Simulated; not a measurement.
A run. Input:

Input:
```yaml
crystal:
  lattice:
    - [2.71357, 0.0, 0.0]
    - [0.0, 2.71357, 0.0]
    - [0.0, 0.0, 3.76081]
  atoms:
    - { symbol: Ru, position: [0.0, 0.0, 0.0] }
    - { symbol: Mo, position: [0.5, 0.5, 0.5] }
kpoints:
  mp_grid: { grid: [12, 12, 9] }
basis: { xc_grid: 2 }
hamiltonian:
  xc: pbe
  pseudopotentials: { kind: paw }
scf:
  occupations: { method: gaussian, width: 0.1 }
relax:
  f_tol: 0.02
  max_steps: 150
  cell: {}
output: { eigenvalues: true }
```

Output (shortened):

```
Pseudopotential: Ru, paw, valence charge 16
Pseudopotential: Mo, paw, valence charge 14
Functional definition: PBE
Crystal: 2 atoms, lattice volume = 27.693 Å³
Basis set: ecut = 420 eV, 545 PW (Γ), exchange–correlation on 40×40×54 points (8 copies of the dense FFT grid, shifted against one another)
Bands: 19, of which v1, the nominal top of the filled ones, is band 15 counted from 1 (14 counted from 0)
Symmetry: 16 space group operations
Space group: P4/mmm (ITA 123), of the structure as read, at distance tolerance 3.0e-5 Å
k-points: 140 of 1296
SCF 1 converged in 6 iterations: F = -10834.483649 eV  dr2 = 3.70e-9
relax step   1: F+E_penalty+E_count = -10834.48364902 eV  Δ(F+E_penalty+E_count) = +0.000e0 eV  max|allowed force component| = 0.0 eV/Å  Δτ_max = 0.0000 Å  P = +21.444 GPa  Ω = 27.693 Å³  (6 SCF iters, dr2 threshold 1.00e-7 eV, accepted)
Crystal: 2 atoms, lattice volume = 31.922 Å³
Basis set: ecut = 420 eV, 625 PW (Γ), exchange–correlation on 40×40×54 points (8 copies of the dense FFT grid, shifted against one another)
SCF 2 converged in 6 iterations: F = -10834.462866 eV  dr2 = 1.94e-8
relax step   2: F+E_penalty+E_count = -10834.46286598 eV  Δ(F+E_penalty+E_count) = +2.078e-2 eV  max|allowed force component| = 0.0 eV/Å  Δτ_max = 0.0000 Å  P = -17.832 GPa  Ω = 31.922 Å³  energy of the carried Pulay correction = -1.624e-3 eV  (6 SCF iters, …
Crystal: 2 atoms, lattice volume = 29.712 Å³
Basis set: ecut = 420 eV, 585 PW (Γ), exchange–correlation on 40×40×54 points (8 copies of the dense FFT grid, shifted against one another)
SCF 3 converged in 8 iterations: F = -10834.602125 eV  dr2 = 1.98e-12
relax step   3: F+E_penalty+E_count = -10834.60212465 eV  Δ(F+E_penalty+E_count) = -1.185e-1 eV  max|allowed force component| = 0.0 eV/Å  Δτ_max = 0.0000 Å  P = -1.116 GPa  Ω = 29.712 Å³  energy of the carried Pulay correction = -8.055e-4 eV  (8 SCF iters, accepted)
Crystal: 2 atoms, lattice volume = 29.606 Å³
SCF 4 converged in 6 iterations: F = -10834.602580 eV  dr2 = 1.20e-11
relax step   4: F+E_penalty+E_count = -10834.60258031 eV  Δ(F+E_penalty+E_count) = -4.557e-4 eV  max|allowed force component| = 0.0 eV/Å  Δτ_max = 0.0000 Å  P = -0.122 GPa  Ω = 29.606 Å³  energy of the carried Pulay correction = -7.643e-4 eV  (6 SCF iters, …
Crystal: 2 atoms, lattice volume = 29.593 Å³
SCF 5 converged in 6 iterations: F = -10834.602590 eV  dr2 = 1.85e-13
relax step   5: F+E_penalty+E_count = -10834.60259028 eV  Δ(F+E_penalty+E_count) = -9.969e-6 eV  max|allowed force component| = 0.0 eV/Å  Δτ_max = 0.0000 Å  P = -0.001 GPa  Ω = 29.593 Å³  energy of the carried Pulay correction = -7.593e-4 eV  (6 SCF iters, …
Crystal: 2 atoms, lattice volume = 29.593 Å³
SCF 6 converged in 6 iterations: F = -10834.603209 eV  dr2 = 1.04e-13
relax step   6: F+E_penalty+E_count = -10834.60320854 eV  Δ(F+E_penalty+E_count) = -6.183e-4 eV  max|allowed force component| = 0.0 eV/Å  Δτ_max = 0.0000 Å  P = -0.019 GPa  Ω = 29.593 Å³  stress off target by 2.23e-2 GPa  SCF on the basis re-selected at this …
SCF converged after 6 iterations
Free energy (F): -10834.603209 eV
Harris-Foulkes:  -10834.603209 eV  (|F-HF|=1.82e-12)
Internal energy: -10834.593077 eV  (E = F + TS)
E sigma→0 (E₀):  -10834.598143 eV
Entropy (-TS):   -0.010132 eV (-5.066 meV/atom)
Fermi energy:    21.584198 eV
--- Per-component energies (eV) ---
  E_band       = -120.771593
  E_kinetic    = 955.208340
  E_local      = -2110.943264  (includes V_loc(G=0)·N_el)
  E_nonlocal   = 485.861040
  E_hartree    = 691.548355
  E_xc         = -374.056764
  E_vxc        = -468.257085  (∫ρ·V_xc dr)
  E_paw        = -6662.029875  (= ΣΔE_a)
  E_vpaw       = -365.737205  (= ΣTr[D̂ρ^β])
  E_aug_tail   = -0.000131  (compensation charges beyond the density's cutoff)
  E_ewald      = -3820.180777
  E_smearing   = -0.010132  (= −TS)
  E_closure    = 0.000000  (closes the sum)
  Σ components = -10834.603209   (vs F -10834.603209, Δ=0.00e0)
--- Forces (eV/Å), atoms counted from 1 ---
  atom   1  Ru     0.00000000     0.00000000     0.00000000
  atom   2  Mo     0.00000000     0.00000000     0.00000000
  max |Σ_I F_I| component: 0.0 eV/Å
--- Stress (GPa, compression-positive) ---
       -0.016677       0.000000       0.000000
        0.000000      -0.016677       0.000000
        0.000000       0.000000      -0.022251
  P = ⅓ Tr σ = -0.0185 GPa (-0.185 kbar)
--- Band table (eV; the first three rows and the last of 140) ---
  k-point 0: bands = ["-50.8895", "-39.3319", "-20.9428", "-20.6733", "-20.6733", "-13.3883", "-12.9481", "-12.9481", "14.3631", "15.9625", "16.5321", "19.7850", "19.7850", "20.1898", "21.9583", "22.6490", "24.9535", "25.2326", "25.2326"]
  k-point 1: bands = ["-50.8894", "-39.3322", "-20.9400", "-20.6728", "-20.6728", "-13.3984", "-12.9493", "-12.9493", "14.5401", "16.0696", "16.6117", "19.8754", "19.8754", "20.0378", "21.9915", "22.4779", "24.9002", "24.9451", "24.9451"]
  k-point 2: bands = ["-50.8891", "-39.3331", "-20.9329", "-20.6716", "-20.6716", "-13.4241", "-12.9522", "-12.9522", "15.0460", "16.3618", "16.8451", "19.6279", "20.1390", "20.1390", "21.9967", "22.0809", "23.9825", "24.2423", "24.2423"]
  k-point 139: bands = ["-50.8097", "-39.1460", "-21.0329", "-21.0329", "-20.8394", "-13.6829", "-13.6829", "-13.2839", "17.4118", "17.5352", "18.4553", "18.4553", "19.6191", "19.6191", "21.3033", "23.1136", "23.6711", "26.2985", "31.6833"]
--- Relaxed structure (5 steps of the walk, 4 accepted, 1 SCFs on fresh bases) ---
  F+E_penalty+E_count = -10834.60320854 eV   max|allowed force component| = 0.0 eV/Å   (the final SCF, on the basis selected at the relaxed cell)
  cell:  # Å, volume = 29.5927 Å³
    - [2.774491736979382, 0.0, 0.0]
    - [0.0, 2.774491736979382, 0.0]
    - [0.0, 0.0, 3.844299862810998]
  atoms:
    - { symbol: Ru, position: [0.0, 0.0, 0.0] }
    - { symbol: Mo, position: [0.5, 0.5, 0.5] }
```

Cost: around 23 core-seconds (rough) on shared cores.

The start of the workflow was typed in or built on a structure type; neither database checked (COD, Materials Project) lists it. Whether it is the stable phase at ambient conditions was not checked. The cell was relaxed with PBE under the symmetry of its start; whether a distortion lowers the energy is not shown. No spin polarisation was allowed. Scalar-relativistic: spin–orbit coupling is off unless named, which matters more the heavier the elements.

Potentials: the later of the program's two PAW sets.

The program is a plane-wave DFT code.
